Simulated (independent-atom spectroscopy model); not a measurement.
Calculated: angle-resolved photoelectron peak ratio of a uniform film on a substrate, with effective attenuation lengths from TPP-2M inelastic mean free paths (nominal band gaps) corrected for elastic scattering by the single-scattering albedo, Dirac-Hartree-Slater cross sections, magic-angle geometry in the dipole approximation. Angles are from the surface normal. Film AlAs (3.57 g/cm³) on MgO (3.58 g/cm³), photon energy 1486.7 eV, peaks As 3p3/2 (film) and Mg 1s (substrate).

Attenuation lengths: 2.61 nm for the film peak in the film, 0.573 nm for the substrate peak in the film and 0.545 nm in the substrate.

Problem. The model is R = R∞·[1 − exp(−d/(L_f cos θ))]/exp(−d/(L_s cos θ)), with L_f and L_s the lengths of the film and substrate peaks in the film, and R∞ = 0.4427 the ratio of the two bulk signals. How thick is the film?

```
emission angle (°)  film/substrate ratio
                 0                 0.251
                10                 0.258
                20                 0.283
                30                 0.334
                40                 0.434
                45                 0.520
                50                 0.652
                55                 0.869
```

Solution. d = 0.59 nm. At normal emission 1 − exp(−d/L_f) = 0.202 and exp(−d/L_s) = 0.357, which gives R ≈ 0.251.
